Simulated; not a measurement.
**antiAuCu3-structured Pa3Ni**

Method: PBEsol, scalar-relativistic; collinear spin; PAW, 420 eV, 8×8×8 k-mesh, Gaussian smearing of 0.05 eV. The datasets are the program's generated set soft_2.

```cif
data_structure
_symmetry_space_group_name_H-M 'P 1'
_symmetry_Int_Tables_number 1
_cell_length_a 4.3483
_cell_length_b 4.3483
_cell_length_c 4.3483
_cell_angle_alpha 90.000
_cell_angle_beta 90.000
_cell_angle_gamma 90.000
_cell_volume 82.22
loop_
_atom_site_label
_atom_site_type_symbol
_atom_site_fract_x
_atom_site_fract_y
_atom_site_fract_z
_atom_site_occupancy
Pa1 Pa 0.00000 0.50000 0.50000 1
Pa2 Pa 0.50000 0.50000 0.00000 1
Pa3 Pa 0.50000 0.00000 0.50000 1
Ni1 Ni 0.00000 0.00000 0.00000 1
```

The cell came from substitution into a structure type; no database entry of this phase was matched, which doesn't show that none exists.

Magnetic state: non-magnetic, site spin moments none.

Which orbitals carry the states at the Fermi level, and how many states are there?

Within 0.1 eV of it: Pa 5f 58 %, Pa 6d 25 %, Ni 3d 12 % (shares among the projected shells; no valence p shell of Pa is among them; no valence p shell of Ni is among them). The density of states at the Fermi level is about 9.2 states/eV per cell, averaged over 0.3 eV.

Density of states (tetrahedra, averaged over 0.3 eV; states/eV per cell of 4 atoms; energy in eV from the Fermi level; projections on Löwdin-orthogonalised atomic orbitals, summed over sites):

| E | total | Pa 5f up | Pa 5f down | Pa 6d up | Pa 6d down | Ni 3d up |
| --- | --- | --- | --- | --- | --- | --- |
| -5.80 | 0.0 | 0.0 | 0.0 | 0.0 | 0.0 | 0.0 |
| -5.50 | 0.1 | 0.0 | 0.0 | 0.0 | 0.0 | 0.0 |
| -5.20 | 0.3 | 0.0 | 0.0 | 0.1 | 0.1 | 0.0 |
| -4.90 | 0.5 | 0.0 | 0.0 | 0.2 | 0.2 | 0.0 |
| -4.60 | 0.6 | 0.0 | 0.0 | 0.2 | 0.2 | 0.0 |
| -4.30 | 0.9 | 0.0 | 0.0 | 0.3 | 0.3 | 0.0 |
| -4.00 | 1.4 | 0.1 | 0.1 | 0.4 | 0.4 | 0.0 |
| -3.70 | 1.5 | 0.1 | 0.1 | 0.4 | 0.4 | 0.0 |
| -3.40 | 1.7 | 0.1 | 0.1 | 0.5 | 0.5 | 0.1 |
| -3.10 | 2.4 | 0.1 | 0.1 | 0.6 | 0.6 | 0.3 |
| -2.80 | 5.9 | 0.2 | 0.2 | 1.3 | 1.3 | 1.0 |
| -2.50 | 8.4 | 0.4 | 0.4 | 1.6 | 1.6 | 1.8 |
| -2.20 | 8.5 | 0.5 | 0.5 | 1.3 | 1.3 | 2.0 |
| -1.90 | 8.0 | 0.5 | 0.5 | 0.8 | 0.8 | 2.5 |
| -1.60 | 9.1 | 0.5 | 0.5 | 0.7 | 0.7 | 3.1 |
| -1.30 | 3.9 | 0.4 | 0.4 | 0.7 | 0.7 | 0.7 |
| -1.00 | 4.8 | 0.6 | 0.6 | 0.9 | 0.9 | 0.6 |
| -0.70 | 8.2 | 1.2 | 1.2 | 1.6 | 1.6 | 1.0 |
| -0.40 | 9.4 | 1.8 | 1.8 | 1.7 | 1.7 | 0.9 |
| -0.10 | 9.4 | 2.5 | 2.5 | 1.3 | 1.3 | 0.7 |
| 0.20 | 8.0 | 2.7 | 2.7 | 0.8 | 0.8 | 0.4 |
| 0.50 | 11.1 | 4.2 | 4.2 | 0.8 | 0.8 | 0.3 |
| 0.80 | 12.0 | 5.0 | 5.0 | 0.6 | 0.6 | 0.2 |
| 1.10 | 16.8 | 7.1 | 7.1 | 0.8 | 0.8 | 0.2 |
| 1.40 | 13.0 | 5.1 | 5.1 | 1.0 | 1.0 | 0.1 |
| 1.70 | 11.7 | 5.0 | 5.0 | 0.5 | 0.5 | 0.1 |
| 2.00 | 14.1 | 6.3 | 6.3 | 0.5 | 0.5 | 0.1 |
| 2.30 | 18.7 | 8.5 | 8.5 | 0.6 | 0.6 | 0.1 |
| 2.60 | 13.3 | 5.5 | 5.5 | 0.9 | 0.9 | 0.0 |
| 2.90 | 10.0 | 4.1 | 4.1 | 0.7 | 0.7 | 0.0 |
| 3.20 | 4.9 | 1.5 | 1.5 | 0.7 | 0.7 | 0.0 |
| 3.50 | 3.5 | 0.9 | 0.9 | 0.7 | 0.7 | 0.0 |
| 3.80 | 4.7 | 1.0 | 1.0 | 1.0 | 1.0 | 0.0 |
| 4.10 | 2.6 | 0.5 | 0.5 | 0.6 | 0.6 | 0.0 |

The calculation's cell holds 57 valence electrons, an odd number. Without magnetic order each band takes two, so one stays part-filled and the crystal must be a metal. (Only strong correlation, outside this picture, could make a Mott insulator of it.)

These numbers lack spin–orbit coupling. The starting moments died out; a magnetic state reached from other starts isn't excluded.

Time and hardware: the run behind this (4 atoms in its input, 3 SCF iterations) needed 20 s on 4 threads (processor not recorded). The program was a development build.
